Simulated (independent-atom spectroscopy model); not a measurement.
## X-ray reflectivity of AlN / Ti / NbN / SiO₂

Calculated: specular X-ray reflectivity by Parratt recursion with Névot-Croce roughness and Henke factors; no beam divergence or background; θ is the grazing angle of incidence, not 2θ. Photon energy 8047.8 eV; layers from the top.

```
layer  density (g/cm³)  thickness (nm)  roughness of its top (nm)
  AlN             3.11            23.9                       0.66
   Ti             3.87            27.3                       0.81
  NbN             7.82            2.93                       0.81
 SiO₂              2.2       substrate                       0.56
```

| θ (°) | log₁₀ R |
| --- | --- |
| 0.07 | 0.00 |
| 0.09 | 0.00 |
| 0.11 | -0.01 |
| 0.13 | -0.01 |
| 0.15 | -0.01 |
| 0.17 | -0.01 |
| 0.19 | -0.01 |
| 0.21 | -0.02 |
| 0.23 | -0.03 |
| 0.25 | -0.05 |
| 0.27 | -0.40 |
| 0.29 | -0.84 |
| 0.31 | -1.43 |
| 0.33 | -0.73 |
| 0.35 | -1.34 |
| 0.37 | -1.59 |
| 0.39 | -1.20 |
| 0.41 | -2.18 |
| 0.43 | -1.51 |
| 0.45 | -1.22 |
| 0.47 | -1.69 |
| 0.49 | -2.41 |
| 0.51 | -1.59 |
| 0.53 | -1.67 |
| 0.55 | -2.35 |
| 0.57 | -1.92 |
| 0.59 | -1.68 |
| 0.61 | -2.01 |
| 0.63 | -2.77 |
| 0.65 | -2.08 |
| 0.67 | -1.94 |
| 0.69 | -2.30 |
| 0.71 | -2.63 |
| 0.73 | -2.20 |
| 0.75 | -2.19 |
| 0.77 | -2.70 |
| 0.79 | -2.88 |
| 0.81 | -2.38 |
| 0.83 | -2.38 |
| 0.85 | -2.83 |

The reflectivity stays below one half from 0.27° on. Away from its ends the grid shows 8 minima deeper than 0.02 in log₁₀ R, and log₁₀ R is -2.8 at 0.85°.
